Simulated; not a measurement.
Unnamed-code input:

Unnamed-code input:
```yaml
crystal:
  lattice:
    - [5.235340522, 0.0, 0.0]
    - [0.0, 9.7844752029, 0.0]
    - [0.0, 0.0, 4.0168953392]
  atoms:
    - { symbol: Si, position: [0.0, 0.0, 0.0] }
    - { symbol: Si, position: [0.5, 0.5, 0.0] }
    - { symbol: Si, position: [0.3700519998, 0.8636089506, 0.5] }
    - { symbol: Si, position: [0.6299480002, 0.1363910494, 0.5] }
    - { symbol: Si, position: [0.8700519998, 0.6363910494, 0.5] }
    - { symbol: Si, position: [0.1299480002, 0.3636089506, 0.5] }
    - { symbol: Ru, position: [0.0, 0.5, 0.0] }
    - { symbol: Ru, position: [0.5, 0.0, 0.0] }
    - { symbol: Ru, position: [0.1580471201, 0.7731005928, 0.0] }
    - { symbol: Ru, position: [0.8419528799, 0.2268994072, 0.0] }
    - { symbol: Ru, position: [0.6580471201, 0.7268994072, 0.0] }
    - { symbol: Ru, position: [0.3419528799, 0.2731005928, 0.0] }
    - { symbol: Ru, position: [0.3347288178, 0.6094421463, 0.5] }
    - { symbol: Ru, position: [0.6652711822, 0.3905578537, 0.5] }
    - { symbol: Ru, position: [0.8347288178, 0.8905578537, 0.5] }
    - { symbol: Ru, position: [0.1652711822, 0.1094421463, 0.5] }
kpoints:
  mp_grid: { grid: [8, 5, 10] }
  band_path:
    path:
      - [[0.0, 0.0, 0.0], [0.5, 0.0, 0.0], [0.5, 0.5, 0.0], [0.0, 0.5, 0.0], [0.0, 0.0, 0.0], [0.0, 0.0, 0.5], [0.5, 0.0, 0.5], [0.5, 0.5, 0.5], [0.0, 0.5, 0.5], [0.0, 0.0, 0.5]]  # Γ-X-S-Y-Γ-Z-U-R-T-Z
      - [[0.5, 0.0, 0.0], [0.5, 0.0, 0.5]]  # X-U
      - [[0.0, 0.5, 0.0], [0.0, 0.5, 0.5]]  # Y-T
      - [[0.5, 0.5, 0.0], [0.5, 0.5, 0.5]]  # S-R
    npoints: 5
hamiltonian:
  xc: r2scan
  pseudopotentials: { kind: paw }
scf:
  n_extra_bands: 32
  convergence: { dr2_threshold: 0.0000000001 }
  occupations: { method: gaussian, width: 0.05 }
checkpoint: { write: metal.run }
output:
  forces: true
  stress: true
  eigenvalues: true
  cutoff_correction: 700 eV
  dos:
    e_range: [-15.0, 12.0]
    de: 0.05
    nscf_kmesh: { grid: [12, 7, 16] }
    projected: { site_lists: { cell: [Ru, Si] } }
```

Output (shortened):

```
Pseudopotentials: kind: paw
Pseudopotential: Si, paw, valence charge 4
Pseudopotential: Ru, paw, valence charge 16
Functional definition: r2SCAN
Crystal: 16 atoms, lattice volume = 205.766 Å³
Basis set: ecut = 500 eV, 5203 PW (Γ), exchange–correlation on 160×288×120 points (64 copies of the dense FFT grid, shifted against one another)
Bands: 124, of which v1, the nominal top of the filled ones, is band 92 counted from 1 (91 counted from 0)
Symmetry: 8 space group operations
Space group: Pbam (ITA 55), of the structure as read, at distance tolerance 5.9e-5 Å
k-points: 90 of 400
PAW frozen core: Si, regenerated for the run's functional
PAW frozen core: Ru, regenerated for the run's functional
Initial wavefunctions: pseudopotential atomic-orbital guess
Eigensolver: davidson
Functional: x = r2scan, c = r2scan; τ floored in thin density (d = 2e-4 eV/Å³)
SCF iter   1: F=—  HF=-62748.604795 eV  |F-HF|=—  |Δ(HF+E_count)|=         —  Δρ=1.37e-2  dr2=1.71e-1  dr2_τ=2.03e-1  ethr=1.77e-3  ⟨swp⟩=5.4  Hψ=41221  notcnv=0  defer=759
all-band conjugate gradients solve this SCF's bands
preconditioner: auto → Kerker (q_TF=auto, 2.678 Å⁻¹)
SCF iter   2: F=—  HF=-62748.768227 eV  |F-HF|=—  |Δ(HF+E_count)|=   1.63e-1  Δρ=7.77e-3  dr2=6.20e-2  dr2_τ=2.11e-3  ethr=9.31e-5  ⟨swp⟩=2.0  Hψ=18217  notcnv=0  defer=2213
SCF iter   3: F=—  HF=-62748.773547 eV  |F-HF|=—  |Δ(HF+E_count)|=   5.32e-3  Δρ=3.65e-3  dr2=4.85e-2  dr2_τ=5.60e-3  ethr=3.37e-5  ⟨swp⟩=2.0  Hψ=15648  notcnv=0  defer=2213
SCF iter   4: F=—  HF=-62748.769726 eV  |F-HF|=—  |Δ(HF+E_count)|=   3.82e-3  Δρ=1.02e-3  dr2=1.56e-3  dr2_τ=1.49e-4  ethr=2.63e-5  ⟨swp⟩=2.0  Hψ=11633  notcnv=0  defer=2213
SCF iter   5: F=—  HF=-62748.769578 eV  |F-HF|=—  |Δ(HF+E_count)|=   1.47e-4  Δρ=2.35e-4  dr2=1.10e-4  dr2_τ=1.06e-5  ethr=8.50e-7  ⟨swp⟩=2.0  Hψ=17074  notcnv=0  defer=2213
SCF iter   6: F=—  HF=-62748.769587 eV  |F-HF|=—  |Δ(HF+E_count)|=   8.34e-6  Δρ=8.00e-5  dr2=1.34e-5  dr2_τ=1.62e-6  ethr=5.96e-8  ⟨swp⟩=2.0  Hψ=13800  notcnv=0  defer=2213
SCF iter   7: F=—  HF=-62748.769549 eV  |F-HF|=—  |Δ(HF+E_count)|=   3.82e-5  Δρ=6.50e-5  dr2=1.64e-5  dr2_τ=1.47e-6  ethr=7.30e-9  ⟨swp⟩=2.2  Hψ=14274  notcnv=0  defer=2213
SCF iter   8: F=—  HF=-62748.769548 eV  |F-HF|=—  |Δ(HF+E_count)|=   9.38e-7  Δρ=1.95e-5  dr2=8.79e-7  dr2_τ=1.28e-7  ethr=7.30e-9  ⟨swp⟩=2.0  Hψ=10646  notcnv=0  defer=2213
SCF iter  12: F=-62748.769548 eV  HF=-62748.769548 eV  |F-HF|=1.46e-11  |Δ(HF+E_count)|=  4.37e-11  Δρ=9.69e-8  dr2=1.40e-11  dr2_τ=2.24e-12  ethr=1.00e-12  ⟨swp⟩=10.3  Hψ=57038  notcnv=0
SCF 1 converged in 12 iterations: F = -62748.769548 eV  dr2 = 1.40e-11
NSCF: frozen V_eff on 64 k-points
NSCF: frozen V_eff on 252 k-points
SCF converged after 12 iterations
Free energy (F): -62748.769548 eV
Harris-Foulkes:  -62748.769548 eV  (|F-HF|=1.46e-11)
Internal energy: -62748.756771 eV  (E = F + TS)
E sigma→0 (E₀):  -62748.763159 eV
Entropy (-TS):   -0.012777 eV (-0.799 meV/atom)
Estimated correction to a cutoff of 700 eV: -0.024567 eV
Fermi energy:    19.664632 eV
--- Per-component energies (eV) ---
  E_band       = -891.625273
  E_kinetic    = 5438.287353
  E_local      = -15731.943770  (includes V_loc(G=0)·N_el)
  E_nonlocal   = 3580.773466
  E_hartree    = 5462.659583
  E_xc         = -2169.441458
  E_vxc        = -2998.358398  (∫ρ·V_xc dr)
  E_paw        = -37912.741125  (= ΣΔE_a)
  E_vpaw       = -2309.078149  (= ΣTr[D̂ρ^β])
  E_aug_tail   = 0.000891  (compensation charges beyond the density's cutoff)
  E_vtau       = 203.374141  (kinetic-family band-sum trace: ∫τ·v_τ [+ j·A + Jᵃ·Aᵃ] dr)
  E_ewald      = -21412.783556
  E_core_change = -3.568154  (= ΣΔE_core)
  E_smearing   = -0.012777  (= −TS)
  E_closure    = 0.000000  (closes the sum)
  Σ components = -62748.769548   (vs F -62748.769548, Δ=0.00e0)
  [band-id]    e_kinetic+e_local+e_nonlocal+2·e_hartree+e_vxc+e_vpaw+e_augmentation_tail+e_vtau = -891.625301   (vs E_band -891.625273, Δ=-2.80e-5)
--- Forces (eV/Å), atoms counted from 1 ---
  atom   1  Si     0.00000000     0.00000000     0.00000000
  atom   2  Si     0.00000000     0.00000000     0.00000000
  atom   3  Si     0.00046296     0.00090959     0.00000000
  atom   4  Si    -0.00046296    -0.00090959     0.00000000
  atom   5  Si     0.00046296    -0.00090959     0.00000000
  atom   6  Si    -0.00046296     0.00090959     0.00000000
  atom   7  Ru     0.00000000     0.00000000     0.00000000
  atom   8  Ru     0.00000000     0.00000000     0.00000000
  atom   9  Ru    -0.00055799    -0.00085639     0.00000000
  atom  10  Ru     0.00055799     0.00085639     0.00000000
  atom  11  Ru    -0.00055799     0.00085639     0.00000000
  atom  12  Ru     0.00055799    -0.00085639     0.00000000
  atom  13  Ru     0.00043879    -0.00068445     0.00000000
  atom  14  Ru    -0.00043879     0.00068445     0.00000000
  atom  15  Ru     0.00043879     0.00068445     0.00000000
  atom  16  Ru    -0.00043879    -0.00068445     0.00000000
  max |Σ_I F_I| component: 1.73e-18 eV/Å
--- Stress (GPa, compression-positive) ---
       -0.008290       0.000000       0.000000
        0.000000      -0.000470       0.000000
        0.000000       0.000000       0.002604
  P = ⅓ Tr σ = -0.0021 GPa (-0.021 kbar)
  The stress holds the Pulay correction. Without it, at fixed plane waves, as pw.x and ABINIT print it: P = -0.0811 GPa
  The stress includes an estimate of the error left by incomplete SCF convergence (largest component 0.0000 GPa).
--- Band table (eV; the first three rows and the last of 90) ---
  k-point 0: bands = ["-54.9270", "-54.8976", "-54.8937", "-54.8636", "-54.8169", "-54.8140", "-54.7946", "-54.7884", "-54.7775", "-54.7678", "-24.5684", "-24.5260", "-24.3818", "-24.3271", "-24.3270", "-24.3268", "-24.2813", "-24.2714", "-24.2322", "-24.2189", "-24.2040", "-24.1497", "-24.1015", "-24.0976", "-24.0773", "-24.0674", "-24.0318", "-24.0165", "-24.0034", "-23.9951", "-23.9930", "-23.9909", "-23.9731", "-23.9618", "-23.9299", "-23.9174", "-23.8772", "-23.8769", "-23.8467", "-23.8311", "7.4859", "8.7154", "9.5848", "10.4549", "11.0691", "11.0759", "13.2862", "13.4845", "13.9134", "13.9316", "13.9320", "14.1667", "14.2200", "14.3672", "14.5129", "14.7629", "14.8020", "14.9883", "15.0600", "15.1196", "15.1444", "15.2382", "15.3254", "15.5625", "15.9723", "16.3454", "16.3466", "16.4884", "17.1273", "17.2675", "17.2946", "17.3758", "17.4565", "17.4888", "17.6715", "17.9037", "18.1786", "18.4388", "18.5057", "18.5912", "18.6187", "18.8365", "18.8591", "18.9710", "19.0059", "19.0393", "19.0528", "19.2183", "19.3662", "19.3767", "19.6103", "19.6995", "20.2624", "20.3668", "20.4448", "20.5795", "21.0136", "21.1452", "21.2234", "21.7070", "22.5169", "22.6301", "22.7495", "23.1975", "23.6042", "23.9381", "23.9791", "24.0196", "24.2571", "24.4494", "25.3766", "26.0013", "26.0248", "26.5949", "26.6069", "26.7267", "26.9260", "27.3552", "27.6457", "27.9625", "28.4323", "28.8523", "28.9163", "29.0796"]
  k-point 1: bands = ["-54.9256", "-54.8963", "-54.8932", "-54.8634", "-54.8166", "-54.8136", "-54.7953", "-54.7900", "-54.7779", "-54.7691", "-24.5683", "-24.5291", "-24.3904", "-24.3390", "-24.3359", "-24.3049", "-24.2859", "-24.2599", "-24.2306", "-24.2259", "-24.2232", "-24.1301", "-24.1119", "-24.1044", "-24.0901", "-24.0556", "-24.0390", "-24.0214", "-24.0026", "-24.0025", "-24.0003", "-23.9847", "-23.9446", "-23.9406", "-23.9348", "-23.9208", "-23.8847", "-23.8684", "-23.8475", "-23.8330", "7.5933", "8.7897", "9.6607", "10.4752", "10.9720", "11.0635", "13.3468", "13.5759", "13.8720", "13.9579", "13.9680", "14.1602", "14.3430", "14.4765", "14.5187", "14.7540", "14.7999", "14.9012", "15.0410", "15.0842", "15.2085", "15.3098", "15.4643", "15.6414", "15.9092", "16.3067", "16.3454", "16.5306", "17.0253", "17.1409", "17.1966", "17.4343", "17.4972", "17.5613", "17.5771", "17.8998", "18.2300", "18.2427", "18.3355", "18.4502", "18.5496", "18.6003", "18.8714", "18.9028", "19.0275", "19.1820", "19.2292", "19.2893", "19.3057", "19.3308", "19.6426", "19.6542", "20.1097", "20.2260", "20.3038", "20.8947", "20.9641", "21.1590", "21.4089", "21.7130", "22.4181", "22.5673", "22.7614", "23.1681", "23.2659", "23.3542", "23.9316", "24.0492", "24.0722", "24.7715", "25.1839", "25.2700", "26.3085", "26.7124", "26.8233", "27.0530", "27.2973", "27.5686", "27.9036", "28.1271", "28.3013", "28.3319", "28.7764", "29.0679"]
  k-point 2: bands = ["-54.9218", "-54.8929", "-54.8919", "-54.8629", "-54.8156", "-54.8125", "-54.7974", "-54.7942", "-54.7789", "-54.7725", "-24.5685", "-24.5369", "-24.4128", "-24.3473", "-24.3429", "-24.2983", "-24.2733", "-24.2552", "-24.2435", "-24.2257", "-24.2243", "-24.1524", "-24.1278", "-24.1245", "-24.0695", "-24.0585", "-24.0389", "-24.0275", "-24.0244", "-23.9902", "-23.9849", "-23.9601", "-23.9583", "-23.9254", "-23.9070", "-23.9043", "-23.8986", "-23.8582", "-23.8496", "-23.8378", "7.9065", "9.0046", "9.8735", "10.5057", "10.7451", "11.0007", "13.4716", "13.8282", "13.9987", "14.0162", "14.0559", "14.0713", "14.1873", "14.5561", "14.5739", "14.6610", "14.7594", "15.1474", "15.1962", "15.2028", "15.3849", "15.4247", "15.7600", "15.7872", "15.8444", "16.3258", "16.3270", "16.6278", "16.8333", "16.8380", "17.2180", "17.2554", "17.2740", "17.5585", "17.7272", "17.8653", "17.9967", "18.0134", "18.2448", "18.3048", "18.3843", "18.4315", "18.6582", "18.8506", "18.8939", "19.0344", "19.0397", "19.1900", "19.3321", "19.5269", "19.6786", "19.6803", "19.7176", "19.8703", "20.3716", "20.8906", "21.1604", "21.3410", "21.4708", "21.8641", "22.0340", "22.0911", "22.3054", "22.5547", "23.3266", "23.3986", "23.5109", "24.0154", "24.2501", "24.3791", "25.0070", "25.3771", "26.0420", "26.4886", "27.0981", "27.4578", "27.8641", "27.8906", "28.1110", "28.1747", "28.2471", "28.4409", "28.4698", "29.5498"]
  k-point 89: bands = ["-54.8948", "-54.8948", "-54.8463", "-54.8463", "-54.8397", "-54.8397", "-54.8068", "-54.8068", "-54.7822", "-54.7822", "-24.4410", "-24.4410", "-24.3373", "-24.3373", "-24.3239", "-24.3239", "-24.2991", "-24.2991", "-24.2570", "-24.2570", "-24.1575", "-24.1575", "-24.1499", "-24.1499", "-24.1180", "-24.1180", "-24.0688", "-24.0688", "-23.9887", "-23.9887", "-23.9528", "-23.9528", "-23.9498", "-23.9498", "-23.9391", "-23.9391", "-23.9091", "-23.9091", "-23.8537", "-23.8537", "10.4006", "10.4006", "10.5283", "10.5283", "10.6509", "10.6509", "12.6828", "12.6828", "12.8596", "12.8596", "14.4102", "14.4102", "14.8312", "14.8312", "14.8484", "14.8484", "15.1546", "15.1546", "15.4721", "15.4721", "15.9319", "15.9319", "16.0878", "16.0878", "16.2516", "16.2516", "16.4421", "16.4421", "16.7857", "16.7857", "16.8027", "16.8027", "16.9934", "16.9934", "17.1990", "17.1990", "17.5656", "17.5656", "18.0661", "18.0661", "18.1983", "18.1983", "18.2208", "18.2208", "18.4186", "18.4186", "18.8856", "18.8856", "19.0194", "19.0194", "19.1816", "19.1816", "19.5494", "19.5494", "19.9048", "19.9048", "21.1916", "21.1916", "21.8464", "21.8464", "22.0757", "22.0757", "22.2416", "22.2416", "22.8777", "22.8777", "24.3387", "24.3387", "25.9124", "25.9124", "26.5310", "26.5310", "26.9542", "26.9542", "27.0857", "27.0857", "28.0344", "28.0344", "28.3465", "28.3465", "29.1697", "29.1697", "29.1863", "29.1863"]
  band table: 124 of 124 bands, residual norms ≤ 1.0e-3 eV
```

Cost: very roughly 12 core-minutes on shared cores.

The workflow started from a Materials Project entry (that database holds measured and hypothetical structures alike); the Crystallography Open Database copy checked does not list it. Its standing as an ambient phase is unchecked. Symmetry was held in the r²SCAN relaxation; its stability against distortions is not shown here. No spin polarisation was allowed. Scalar-relativistic: spin–orbit coupling is off unless named, which matters more the heavier the elements.

Potentials: the later of the program's two PAW sets.

The unnamed code is a plane-wave DFT program.
